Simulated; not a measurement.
Problem. Name crystals whose computed values (the unnamed program at the PBEsol level (PAW)) fall in these windows: B₀ by P(V) fit (GPa) 190 to 250; highest Γ mode, no LO–TO term (cm⁻¹) 270 to 320; G_Hill (GPa) 89 to 110.

Solution. 

```tsv
crystal	B₀ by P(V) fit (GPa)	highest Γ mode, no LO–TO term (cm⁻¹)	G_Hill (GPa)
AlRh, CsCl type	212	289	104
```
Others may fit too.

Standing as an ambient phase not checked: AlRh, CsCl type. The cell was relaxed under the symmetry of its start. Named crystals with no word on spin ran without spin polarisation. Scalar-relativistic: spin–orbit coupling is off unless named, which matters more the heavier the elements.

Potentials: the earlier of the program's two PAW sets. The files were generated under PBE; for other functionals the program regenerates the frozen cores, and for LDA and PBEsol the local potential too.
